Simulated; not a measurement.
CdTe (CsCl type, Pm-3m), DFT-PBE with PAW potentials, all energies at zero smearing, with the estimated change up to a 700 eV cutoff added, with one set of potentials and settings (totals compare only within such a set). Cell of 2 atoms (1 Cd, 1 Te): -15234.261 eV.

```tsv
element	reference phase	E (eV/atom)
Cd	P6_3/mmc, 2 atoms in the cell	-8254.4547
Te	P3_221, 3 atoms in the cell	-6979.9590
```

Formation energy per atom, worked out: (-15234.261 − 1×(-8254.4547) − 1×(-6979.9590))/2 = 0.076 eV/atom (7 kJ per mol of atoms), at 0 K, without zero-point energy or fitted corrections.

The start of the workflow was typed in or built on a structure type; neither database checked (COD, Materials Project) lists it. It is not the phase usual at ambient conditions (space group No. 216). The cell was relaxed with PBE under the symmetry of its start; its stability against distortions is not shown here. The volume moved by 18 % from the start of the relaxation. The references are the lowest solids computed at this level, not always the standard phases. Spin–orbit coupling is left out wherever it is not named.

Potentials: the later of the program's two PAW sets.
